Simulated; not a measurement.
A generator proposed this cell of Te8Mo3W.

```
Te Mo W
1.0
     3.69779    0.00000    0.00000
    -1.84889    3.20238    0.00000
     0.00000    0.00000   29.37379
Te Mo W
8 3 1
Direct
  0.33333 0.66667 0.18550
  0.33333 0.66667 0.68550
  0.66667 0.33333 0.93550
  0.66667 0.33333 0.43550
  0.33333 0.66667 0.31450
  0.33333 0.66667 0.81450
  0.66667 0.33333 0.06450
  0.66667 0.33333 0.56450
  0.33333 0.66667 0.50000
  0.66667 0.33333 0.25000
  0.66667 0.33333 0.75000
  0.33333 0.66667 0.00000
```

These are results of DFT PBE, scalar-relativistic, plane waves, PAW, not measurements. Plane waves to 420 eV, a k mesh through Γ of 6×6×1 on the computed 12-atom cell and Gaussian smearing (0.10 eV); no spin polarisation.

Energies over the elements count from the elements' standard structures at the same level, with no fitted energy shifts.

**Question.** How far from equilibrium is it?

**Answer.** The pressure is -8.6 GPa (the mean over three directions, positive in compression), the largest force is 1.56 eV/Å, and the energy is −0.11 eV/atom against the elements. The shortest distance is 2.85 Å.

**Question.** How much does it gain on relaxing, and where does it end?

**Answer.** Relaxing gains about 0.11 eV/atom in 13 ionic steps and ends at −0.217 eV/atom on the finer mesh. The symmetry stays P-6m2 (No. 187). The volume per atom shrinks by 3.0 %, from 29.0 to 28.1 Å³. The shortest distance goes from 2.85 Å (Te–Mo and Te–W) to 2.74 Å (Te–Mo). Conventional cell: a = 3.557 Å, c = 30.774 Å. Te on its first site has 3 Mo at 2.74 Å; around Mo on a site of symmetry -6m2 lie 6 Te at 2.74 Å; W has 6 Te at 2.74 Å; 4 more sites not described.

The last run used a 12×12×1 mesh (in the run's order of axes) for its 12-atom cell and Gaussian smearing of 0.02 eV. No dispersion correction is applied, so the spacing and binding between layers, chains or molecules are poorly described. Spin–orbit coupling, which can matter for Te and W, is left out. The reference form of Te is held partly by dispersion forces, which this level lacks. The relaxation can't lower the symmetry of the start. A later test with randomly moved atoms came back to the same energy, though modes that don't fit the test's cell weren't probed.

Wall-clock times with 12 atoms in the input, where recorded: PBE single point, 22 s; PBE cell relaxation (2 runs), 3.1 to 4.6 min each. They ran on 4 threads of Intel Xeon at 2.5 GHz (Skylake/Cascade Lake). Launch command: `dft run input.yaml --threads 4 --pin off --max-ram 8192MiB --backend cpu --events-out ev --progress --plain --runs-dir out`. Each time covers all that its run computed. The hosts were shared, so the times are rough. The program was a development build.
